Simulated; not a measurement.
Computed with an electronic-structure code (plane waves, PAW, 420 eV cutoff): LDA, scalar-relativistic, no spin polarisation, 8×8×4 k-mesh, Gaussian smearing of 0.05 eV. The datasets are the program's generated set soft_2.

A crystal of composition XAs, relaxed at this level of theory, gives this pattern between 10° and 80°.

Cu Kα1 powder pattern (kinematic, no thermal factors).
2θ (°) (relative intensity): 21.26 (9), 23.18 (11), 24.25 (100), 30.24 (12), 31.65 (6), 38.45 (57), 41.38 (26), 43.29 (20), 47.38 (8), 48.72 (2), 49.67 (7), 50.24 (30), 52.48 (2), 54.61 (3), 57.24 (4), 61.43 (17), 62.89 (7), 64.69 (7), 66.11 (12), 67.98 (3), 68.44 (6), 70.31 (1), 71.36 (2), 76.18 (16), 78.11 (4)

Which lattice and cell does the pattern come from?

Tetragonal, space group P4_2/mmc (No. 131), a = 4.176 Å, b = 4.176 Å, c = 7.669 Å, α = 90.00°, β = 90.00°, γ = 90.00°. The line positions fix the lattice at most, not the space group, and lines under 1 % of the strongest aren't listed; this is the group of the computed cell.

The calculation on XAs, where X is one element, gave:

| Property | Result |
| --- | --- |
| Band gap | zero (metallic) |
| Density of states at the Fermi level | 0.57 states/(eV·atom) |
| f electrons (orthogonalised atomic orbitals) | X 0.55 |
| Formation energy from the elements (0 K, uncorrected) | -0.40 eV/atom |
| Bulk modulus (Birch–Murnaghan) | 54 GPa |

Sites: X on 2c, As on 2e.

Which element is X?
A. Ra
B. Th
C. Pa
D. Ac

B. X is Th, so the compound is ThAs.

The start was a prototype's sites filled with these elements. The Crystallography Open Database lists the compound in space group Fm-3m (rock salt), so this is a trial structure.

No spin–orbit coupling, a notable omission for heavy elements. A displaced or strained copy of the relaxed cell lay 2.1 meV/atom lower, so the structure isn't a true minimum at this level, unless the mesh, which matters in a metal, makes it so.

Wall times with 4 atoms in the input, where recorded: LDA fixed-volume relaxation (4 runs), 21 to 29 s each; LDA single point (2 runs), 21 to 30 s each. They ran on 4 threads of Arm Neoverse N1. Launch command: `dft run input.yaml --threads 4 --pin off --max-ram 4096MiB --backend cpu --events-out ev --progress --plain --runs-dir out`. Each time covers all that its run computed. The hosts were shared with other jobs. The program was a development build.
